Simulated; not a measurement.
# Reading a calculation: RaF2 (fluorite structure)

**What was measured.** A cell as deposited of cubic RaF2 (space group Fm-3m), temperature not stated, from the Crystallography Open Database (1963), has a = 6.368 Å and 21.52 Å³/atom.

Level of theory: DFT, PBE, scalar-relativistic, no spin polarisation; plane waves to 600 eV with PAW datasets, 10×10×10 k-mesh, Gaussian smearing of 0.05 eV. The datasets are the program's generated set soft_2.

The start was a prototype's sites filled with these elements; the Crystallography Open Database holds the compound in this structure.

The relaxed structure (symmetry read at 0.01 Å). The structure is cubic, space group Fm-3m (No. 225). Conventional cell: a = 6.442 Å, b = 6.442 Å, c = 6.442 Å, α = 90.00°, β = 90.00°, γ = 90.00°. Ra (site symmetry m-3m) is surrounded by 8 F at 2.79 Å. F (site symmetry -43m) has 4 Ra at 2.79 Å as nearest neighbours. (Neighbours are counted to 15 % beyond the shortest distance.)

Results at this level of theory:

* Volume: 22.28 Å³/atom
* Band gap: 5.94 eV
* Smallest direct gap: 6.08 eV
* Bader charges: Ra 1.72; F -0.86 e
* Formation energy from the elements (0 K, uncorrected): -3.78 eV/atom
* Bulk modulus (Birch–Murnaghan): 49 GPa
* Pressure derivative B0′: 4.8
* Shear modulus (Hill): 21 GPa
* Young's modulus: 56 GPa
* Poisson's ratio: 0.31
* Elastically stable: yes

Problem. Should it be a metal or an insulator?

Solution. Formal charges Ra²⁺, F⁻ balance and leave closed shells on every ion, so a band insulator is expected, and the gap is 5.94 eV.

It is indirect: 5.94 eV, against 6.08 eV for the smallest direct gap. Within 0.6 eV of the edges the projected states are 95 % F 2p at the top of the valence band and 85 % Ra 7s at the bottom of the conduction band. Crossing the gap moves an electron from the anion's filled p shell to the metal's empty orbitals, as in ionic insulators.

Problem. What fixes the bond lengths?

Solution. Shannon's ionic radii give a check on the bond lengths: Ra²⁺ with 8 neighbours 1.48 Å + F⁻ 1.31 Å = 2.79 Å against a computed mean of 2.79 Å. Sums and bonds agree within 3 %, so ion sizes set the bond lengths.

Bader charges against formal ones: Ra +1.72 (+2), F −0.86 (−1). The cations give up 86 % of the formal charge; Bader charges stay under formal ones because the anions' density reaches into the cations' basins, though a share this high marks a strongly ionic bond.

Problem. How stiff is it, in energy terms?

Solution. B0·V0 = 49.2 GPa × 22.29 Å³ = 6.84 eV/atom sets the scale: near the minimum ΔE ≈ ½ B0 V0 x², with x = V/V0 − 1, and a pressure of 0.5 GPa squeezes the volume by about 1 %. At the ends of the curve: x = −5.5 % predicts 10.4 meV/atom and the run gives 11.6; x = +10.0 % predicts 34.0 meV/atom and the run gives 28.3. The lopsidedness is anharmonic: atoms resist being pushed together more than being pulled apart.

Problem. Which Debye temperature follows from the elastic moduli?

Solution. K = 49 GPa and G = 21 GPa (Hill). With a density of 6.559 g/cm³ (mean mass 88.0 u, 22.28 Å³/atom), K = 49.2 and G = 21.23 GPa from the unrounded constants, v_l = √((K + 4G/3)/ρ) = 3440 m/s and v_t = √(G/ρ) = 1800 m/s. The mean [(1/v_l³ + 2/v_t³)/3]^(−1/3) is 2010 m/s, and θ_D = (ħ/k_B)(6π²/V)^(1/3) v_m ≈ 210 K, with V the volume an atom.

**Comparison.** The computed cell (6.442 Å, 22.28 Å³/atom) differs from the database's by +3.5 % in volume, about +1.2 % in length. PBE usually overestimates volumes by a few per cent. The static lattice also lacks zero-point motion and thermal expansion, roughly 1.1 to 2.8 % in volume at 300 K (room temperature assumed) by Grüneisen's rule, γ·3k_BT/(B0·V0) with γ of 1 to 2.5, so its own overestimate is larger than the figure. Spin–orbit coupling, left out, also moves the volume of such heavy elements' compounds.

Kohn–Sham gaps of semilocal functionals lie under measured ones, often by a third or more. For elements this heavy, spin–orbit coupling would shift levels and gaps; it isn't included here.

Wall times with 3 atoms in the input, where recorded: PBE single point (8 runs), 8 to 36 s each; PBE elastic-constant run, 2.9 min. They ran on 2 threads (processor not recorded). Launch command: `dft run input.yaml --threads 2 --pin off --max-ram 2662MiB --backend cpu --events-out ev --progress --plain --runs-dir out`. The times give a sense of scale, and aren't a controlled comparison. The program was a development build.
